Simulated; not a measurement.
Here is the system:

RbF (rock salt, space group No. 225), a = b = c = 5.743 Å, α = β = γ = 90.00°; the cell used has 2 atoms.

This is the PBE-relaxed structure.

All from DFT-PBE with PAW potentials, unless another level is named. Give the band gap.

5.51 eV (indirect).

What about the hole effective mass?

1.3, 22, 22 mₑ (principal values).

Predict the gap with spin–orbit coupling.

5.49 eV.

Predict the electron effective mass with spin–orbit coupling.

0.48 mₑ (isotropic).

Space group Fm-3m (rock salt). The cell was relaxed with PBE under the symmetry of its start; phonons on a q-mesh show no instability. Scalar-relativistic: spin–orbit coupling is off unless named, which matters more the heavier the elements.

Potentials: the later of the program's two PAW sets.
